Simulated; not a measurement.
Zn$_{2}$SnO$_{4}$ (spinel)

```
Zn2SnO4
1.0
    0.00000     4.31837     4.31837
    4.31837     0.00000     4.31837
    4.31837     4.31837     0.00000
Zn Sn O
4 2 8
Direct
  0.62500   0.62500   0.62500
  0.12500   0.62500   0.62500
  0.62500   0.12500   0.62500
  0.62500   0.62500   0.12500
  0.25000   0.25000   0.25000
  0.00000   0.00000   0.00000
  0.86750   0.86750   0.86750
  0.39750   0.86750   0.86750
  0.86750   0.39750   0.86750
  0.86750   0.86750   0.39750
  0.38250   0.38250   0.38250
  0.85250   0.38250   0.38250
  0.38250   0.85250   0.38250
  0.38250   0.38250   0.85250
```

This relaxed cell (volume V₀) is scaled evenly in all directions, its shape held. The atoms relax within the cell's symmetry.

Method: PBEsol (plane waves to 420 eV, PAW, scalar-relativistic). k mesh 6×6×6 (Γ-centred), Fermi-Dirac smearing 0.05 eV. Energies are smeared free energies. Compression counts positive. The cell is a hypothetical normal spinel, with all Sn on tetrahedral and all Zn on octahedral sites; real Zn2SnO4 is an inverse spinel, with Zn on the tetrahedral sites and Zn and Sn sharing the octahedral ones. Zn2SnO4 was relaxed with its symmetry unable to fall. The zero of ΔE is the relaxed starting cell.

```
V (Å³/atom)  ΔE (meV/atom)
-----------  -------------
10.354                73.3
10.584                44.9
10.814                24.3
11.044                10.4
11.274                 2.5
11.504                 0.0
11.734                 2.3
11.965                 8.9
12.195            withheld
12.425                33.3
12.655                50.3
```

Fit a third-order Birch-Murnaghan form (E₀, V₀, B₀, B₀′ free) to the given rows and predict ΔE at V = 12.195.

Least squares on the 10 given rows: ΔE = E₀ + (9V₀B₀/16)·y²·[2 + (B₀′ − 4)y], y = (V₀/V)^(2/3) − 1, with V₀ = 11.504 Å³/atom, B₀ = 167.5 GPa (160.2 GPa = 1 eV/Å³; the term in eV is multiplied by 1000), B₀′ = 4.64, E₀ = -0.02 meV/atom; root-mean-square residual 0.04 meV/atom. At 12.195 the fit gives 19.4 meV/atom; the calculation gives 19.4 meV/atom, the same to the digits shown. For the pressure the fit gives -8.5 GPa against the computed -8.5 GPa.

(A scan under strain: stresses follow from slopes of the energy per volume, elastic moduli from its curvatures.)
